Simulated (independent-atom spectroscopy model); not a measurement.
**X-ray reflectivity of Bi₂Se₃ / InP**

Model calculation of the specular X-ray reflectivity by Parratt recursion with Névot-Croce roughness and Henke factors; no beam divergence or background; θ is the grazing angle of incidence, not 2θ. Photon energy 8047.8 eV; layers from the top.

```
 layer  density (g/cm³)  thickness (nm)  roughness of its top (nm)
Bi₂Se₃              6.2            15.9                       0.23
   InP             4.81       substrate                       0.28
```

```csv
θ (°),log₁₀ R
0.1,-0.02
0.15,-0.04
0.2,-0.06
0.25,-0.09
0.3,-0.21
0.35,-0.65
0.4,-1.27
0.45,-1.59
0.5,-1.69
0.55,-1.89
0.6,-2.21
0.65,-2.44
0.7,-2.48
0.75,-2.52
0.8,-2.67
0.85,-2.91
0.9,-3.08
0.95,-3.09
1,-3.09
1.05,-3.18
1.1,-3.38
1.15,-3.55
1.2,-3.58
1.25,-3.54
1.3,-3.59
1.35,-3.73
1.4,-3.91
1.45,-3.98
1.5,-3.94
1.55,-3.93
1.6,-4.03
1.65,-4.20
1.7,-4.32
1.75,-4.30
1.8,-4.26
1.85,-4.30
1.9,-4.43
1.95,-4.59
2,-4.63
2.05,-4.58
2.1,-4.57
2.15,-4.65
2.2,-4.81
2.25,-4.91
2.3,-4.88
2.35,-4.84
2.4,-4.87
2.45,-4.99
2.5,-5.14
2.55,-5.17
```

The reflectivity stays below one half from 0.35° on. Away from its ends the grid shows 5 minima deeper than 0.02 in log₁₀ R, and log₁₀ R is -5.2 at 2.55°.
